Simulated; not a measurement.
## Li: stiffness from a series of strains

```xyz
3
Lattice="1.5505 0.8952 7.5883 -1.5505 0.8952 7.5883 0.0000 -1.7904 7.5883" Properties=species:S:1:pos:R:3 pbc="T T T"
Li    0.0000    0.0000    0.0000
Li    0.0000    0.0000    5.0538
Li    0.0000    0.0000   17.7111
```

Atoms are numbered in the order listed.

The cell is a measured one (Crystallography Open Database entry 9017802); the temperature and pressure of the measurement aren't taken into account, and nothing was relaxed.

These are results of an electronic-structure code, DFT, PBEsol, all-electron LAPW, scalar-relativistic, not measurements.

The runs use a Γ-centred 12×12×12 k mesh, Fermi–Dirac smearing of 0.05 eV, basis error target 1 meV/atom, no spin polarisation.

The strain is applied along the Cartesian axes of the cell as listed (the other components stay zero). Fractional coordinates are held (clamped ions).

σ is the change of stress from the unstrained cell, whose pressure is -0.53 GPa (positive in compression); in σ tension is positive, so slopes are stress–strain coefficients at that pressure. In a metal the k mesh adds noise.

Only quantities that a quadratic follows smoothly over the whole series are listed; rougher ones are left out.

| εxx = εyy | σzz (GPa) | σxx (GPa) |
| --- | --- | --- |
| -0.0300 | -0.33 | -1.04 |
| -0.0200 | -0.21 | -0.67 |
| -0.0100 | -0.09 | -0.33 |
| 0.0000 | 0.00 | 0.00 |
| 0.0100 | 0.07 | 0.31 |
| 0.0300 | 0.16 | 0.87 |

Q: Fit the series and read off the stiffness at zero strain.

A: Least-squares fits y = p0 + p1 x + p2 x² to the rows give σzz (GPa): p1 = 8.21, p2 = -94; σxx (GPa): p1 = 31.8, p2 = -94. So C13 + C23 = 8 GPa and C11 + C12 = 32 GPa, for these axes.

Q: One run, at εxx = εyy = 0.0200, is withheld. Predict its row.

A: The fits give 0.13, 0.60; the run gave 0.12, 0.60.

Cost: 7 timed runs behind this (inputs of 3 atoms) took 5.2 to 11 s of wall time each (median 7.6 s), on one thread of various Arm Neoverse and Intel Xeon processors. Launch command: `dft run input.yaml --threads 1 --pin off --max-ram 6144MiB --backend cpu --events-out ev --progress --plain --runs-dir out`. The hosts were shared with other jobs. The program was a development build.
